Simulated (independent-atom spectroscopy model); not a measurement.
Simulated characterisation of Zr₂Au

Density 10.241 g/cm³ (from a cell in the Crystallography Open Database); formula mass 380 g/mol; mass fractions Zr 48.1 %, Au 51.9 %.

**Photoelectron survey.** Simulated survey. Each area is atoms × Dirac-Hartree-Slater cross section × dipole angular factor (unpolarised light) × TPP-2M mean free path, with flat transmission and tabulated elemental binding energies, so there are no chemical shifts. The TPP-2M gap parameter is set to 0, which shortens the paths if the solid is an insulator. Listed are full shells bound by more than 14 eV, with kinetic energy above 150 eV and area above 1 % of the strongest (a doublet is listed only if both partners pass the cuts on binding and kinetic energy, and then whole if its stronger partner passes 1 %); Auger lines and the 2s levels of N, O and F are left out, and shallow levels are bands in real solids.

Conditions: photon energy 1486.7 eV, 60° between source and analyser.

```
binding energy (eV)  assignment  relative intensity
               27.1    Zr 4p3/2                14.3
               28.5    Zr 4p1/2                 7.4
               50.6       Zr 4s                 7.7
               57.2    Au 5p3/2                11.2
               74.2    Au 5p1/2                 4.7
               83.9    Au 4f7/2                92.6
               87.6    Au 4f5/2                72.7
              107.2       Au 5s                 4.8
              178.8    Zr 3d5/2                76.3
              181.1    Zr 3d3/2                52.6
              329.8    Zr 3p3/2                89.6
              335.1    Au 4d5/2               100.0
              343.5    Zr 3p1/2                45.5
              353.2    Au 4d3/2                67.3
              430.3       Zr 3s                35.4
              546.3    Au 4p3/2                44.1
              642.7    Au 4p1/2                14.7
              762.1       Au 4s                12.3
```

**Core-loss edges.** Calculated core-loss signals from Born partial cross sections, each subshell integrated from its own tabulated edge; fine structure, white lines and giant resonances are missing. Listed are K, p, d and f edges from 35 to 3200 eV; where a pair is split by more than 0.35 of the window only the lower edge is given, and overlap of windows is ignored.

Conditions: 100 keV beam, collection semi-angle 20 mrad, window 100 eV.

```csv
edge (eV),assignment,relative intensity,cross section (b)
57,"Au O2,3",100.0,123000
84,"Au N6,7",30.9,38200
179,"Zr M4,5",93.5,57800
330,"Zr M2,3",9.6,5960
335,"Au N4,5",2.7,3320
546,Au N3,0.80,994
2206,Au M5,0.12,144
2223,Zr L3,0.17,106
2743,Au M3,0.025,30.6
```

**Photon attenuation.** Mixture-rule values, computed from tabulated elemental coefficients (Elam et al. 2002): photoabsorption, coherent and incoherent scattering.

| hν (keV) | μ/ρ (cm²/g) | half-value layer (mm) | photo (%) | coherent (%) | incoherent (%) |
| --- | --- | --- | --- | --- | --- |
| 2.98 | 1948 | 0.000348 | 99.6 | 0.4 | 0.0 |
| 13.9 | 103.6 | 0.00653 | 97.5 | 2.4 | 0.1 |
| 15 | 96.88 | 0.00699 | 97.5 | 2.4 | 0.1 |
| 40 | 12.21 | 0.0554 | 94.1 | 5.1 | 0.9 |
| 50 | 6.737 | 0.100 | 91.9 | 6.5 | 1.6 |
| 59.54 | 4.237 | 0.160 | 89.6 | 7.8 | 2.6 |
| 100 | 3.143 | 0.215 | 92.1 | 4.4 | 3.5 |
| 140.5 | 1.346 | 0.503 | 86.5 | 5.7 | 7.8 |
| 174 | 0.8062 | 0.840 | 81.1 | 6.5 | 12.4 |
| 200 | 0.5862 | 1.15 | 76.5 | 6.9 | 16.5 |

**X-ray fluorescence.** Simulated primary fluorescence of a thick homogeneous sample (Sherman equation, xraylib cascade cross sections); no secondary enhancement or detector response. Only a fixed set of main lines is modelled (Kα, Kβ; from Sc Lℓ, Lη, Lα, Lβ1-4,6,15, Lγ1-3; from Gd Mα and Mβ, which are rough), and Siegbahn partners within 80 eV are merged at their weighted mean. Lines under 1 keV or 0.3 % are left out.

Conditions: 40 keV photons, incidence 45°, take-off 45° from the surface.

```
energy (keV)  assignment  relative intensity  depth (μm)
       2.042    Zr Lα1,2                0.59        0.73
       2.121    Au Mα1,2                0.64        0.79
       2.203       Au Mβ                0.41        0.87
       8.494       Au Lℓ                 1.2         4.3
       9.628      Au Lα2                 3.3         5.8
       9.713      Au Lα1                29.6         5.9
      10.309       Au Lη                0.56         6.8
      11.160      Au Lβ6                0.55         8.1
      11.205      Au Lβ4                 4.2         8.2
      11.443      Au Lβ1                26.2         8.6
      11.583   Au Lβ2,15                 9.1         8.8
      11.610      Au Lβ3                 5.2         8.9
      13.382      Au Lγ1                 4.2         6.9
      13.709      Au Lγ2                0.94         7.3
      13.807      Au Lγ3                0.94         5.9
      15.691      Zr Kα2                51.6         7.0
      15.775      Zr Kα1               100.0         7.1
      17.662    Zr Kβ1,3                31.9         9.1
      17.969      Zr Kβ2                 4.7         9.4
```

The depth is the 1/e sampling depth of each line in this geometry.
